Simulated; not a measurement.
A plane-wave DFT run (scalar-relativistic PAW potentials unless the input names others): input and command.

```yaml
crystal:
  lattice:
    - [2.550370513, 1.4724571022, 9.2791214997]
    - [-2.550370513, 1.4724571022, 9.2791214997]
    - [0.0, -2.9449142044, 9.2791214997]
  atoms:
    - { symbol: Bi, position: [0.3716261092, 0.3716261092, 0.3716261092], spin: 2.0 }
    - { symbol: Bi, position: [0.6283738908, 0.6283738908, 0.6283738908] }
    - { symbol: Te, position: [1.0, 1.0, 1.0] }
    - { symbol: Se, position: [0.2204520916, 0.2204520916, 0.2204520916] }
    - { symbol: Se, position: [0.7795479084, 0.7795479084, 0.7795479084] }
    - { symbol: Ca, position: [0.1174507545, 0.1174507545, 0.1174507545] }
    - { symbol: Ca, position: [0.8825492455, 0.8825492455, 0.8825492455] }
basis:
  ecutwfc: 420
kpoints:
  mp_grid: { grid: [6, 6, 6] }
hamiltonian:
  xc: pbe
  dispersion: d3bj
scf:
  occupations: { method: gaussian, width: 0.1 }
  max_iter: 80
output:
  forces: true
  eigenvalues: true
  stress: true
```

```bash
dft run input.yaml --threads 2 --pin off --max-ram 5120MiB --backend cpu --events-out ev --progress --plain --runs-dir out
```

Task: What is wrong with this input?

Result: The program refuses it, because of a moment without spin polarisation (crystal.atoms[0].spin: not typed → 2.0). Without that key it is accepted.

Abridged log:
```
Error: inconsistent input (magnetization.spin_polarized): false but per-atom `spin:`, `per_species`, `initial_magnetization`, `magnetic_field`, or `spin_locking` is set
```